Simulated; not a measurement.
Ta2CF2:
```xyz
5
Lattice="3.1934 0.0000 0.0000 -1.5967 2.7656 0.0000 0.0000 0.0000 36.0000" Properties=species:S:1:pos:R:3 pbc="T T F"
F      0.0000     1.8437    15.5509
Ta     1.5967     0.9219    16.9238
C      0.0000     0.0000    18.0000
Ta     0.0000     1.8437    19.0762
F      1.5967     0.9219    20.4491
```
Free-standing layer in the xy plane with vacuum along z and no interaction between images.

Relaxed with r²SCAN+D4. Special points in fractions of this cell's reciprocal vectors: Γ (0.000, 0.000, 0.000); M (0.500, 0.000, 0.000); K (0.333, 0.333, 0.000).

Problem. List the band energies nearest the Fermi level at these points for DFT-r²SCAN+D4 with spin–orbit coupling with PAW potentials.

Solution. In eV from the Fermi level; about four levels below and three above (degenerate sets whole), none deeper than 8.9 eV; points with the same levels are listed once.

| k | below | above |
|---|---|---|
| Γ | -1.86 -1.86 -0.42 -0.42 | 0.77 0.77 1.62 1.62 |
| M | -5.12 -5.12 -4.16 -4.16 | 1.46 1.46 1.72 1.72 |
| K | -0.76 -0.76 -0.57 -0.57 | 2.23 2.23 2.41 2.41 |

Space group P-3m1 (M2XT2 MXene (fcc sites)-type). The layer was typed in or built on a layer type; whether it exists free-standing was not checked. The r²SCAN+D4 relaxation kept the symmetry of its start; its stability against distortions is not shown here. No spin polarisation was allowed.

Potentials: the later of the program's two PAW sets.
